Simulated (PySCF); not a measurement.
# C2H6Cd (SMILES [CH3][Cd][CH3]): properties at several levels of theory

**Molecular properties.** Highest occupied level: -5.79 eV (PBE/def2-TZVPD, PySCF) [1]. Highest occupied level: -9.10 eV (ωB97X/def2-TZVPD, PySCF) [1]. Mean static polarisability: 65.4 bohr³ (PBE/def2-TZVPD, PySCF) [1]. Mean static polarisability: 60.8 bohr³ (ωB97X/def2-TZVPD, PySCF) [1]. Orbital gap: 5.01 eV (PBE/def2-TZVPD, PySCF) [1]. Orbital gap: 10.71 eV (ωB97X/def2-TZVPD, PySCF) [1].

[1] gas phase, geometry B3LYP-D3(BJ)/def2-SVP.

Each value carries the errors of the level beside it; levels differ from row to row.
